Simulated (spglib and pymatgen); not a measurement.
# InSe: one structure

InSe: hexagonal, a = 4.0473 Å, b = 4.0473 Å, c = 18.0521 Å, α = 90.00°, β = 90.00°, γ = 120.00°.

Question: Compute d for (3 -2 0) and (233) and their interplanar angle.

Answer: d(3 -2 0) = 1.325 Å, d(233) = 0.797 Å, angle between normals 77.6°; both lie in the zone [-6 -9 13].

Question: Give the spacings of the planes (133) and (-1 0 1) and the angle between them.

Answer: d(133) = 0.960 Å, d(-1 0 1) = 3.441 Å, angle between normals 129.9°; both lie in the zone [3 -4 3].

Question: Give the spacings of the planes (133) and (3 -1 2) and the angle between them.

Answer: d(133) = 0.960 Å, d(3 -1 2) = 1.311 Å, angle between normals 64.4°; both lie in the zone [9 7 -10].

Structure: Materials Project mp-1079260, relaxed with DFT. Analysis: spglib and pymatgen, 0.01 Å.
